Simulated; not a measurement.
Mo2N (anti-anatase, I4_1/amd) at seven volumes, LDA in a plane-wave PAW code, shape and atoms relaxed at each. One row is withheld.

| V (Å³/atom) | P (GPa) |
|---|---|
| 10.532 | ? |
| 10.879 | 23.57 |
| 11.226 | 10.80 |
| 11.574 | 0.00 |
| 11.921 | -9.08 |
| 12.268 | -16.54 |
| 12.615 | -22.88 |

Q: Fit the shown pressures and predict the withheld one.

A: P = (3/2)B₀(x^(7/2) − x^(5/2))[1 + (3/4)(B′ − 4)(x − 1)] with x = (V₀/V)^(2/3). Least squares on the six rows gives V₀ = 11.573 Å³/atom, B₀ = 328 GPa, B′ = 4.89. At V = 10.532, x = 1.0649 and P = 38.95 GPa. The run itself gave 38.61 GPa.

The workflow started from a Materials Project entry (that database holds measured and hypothetical structures alike); the Crystallography Open Database files this formula in space group No. 141, but the cells were not matched. Its standing as an ambient phase is unchecked. The cell was relaxed with LDA under the symmetry of its start; of distortions, only those at the zone centre were tested, and some modes there are weakly imaginary. The run is not spin-polarised.

Potentials: the earlier of the program's two PAW sets. The files were generated under PBE; for other functionals the program regenerates the frozen cores, and for LDA and PBEsol the local potential too.
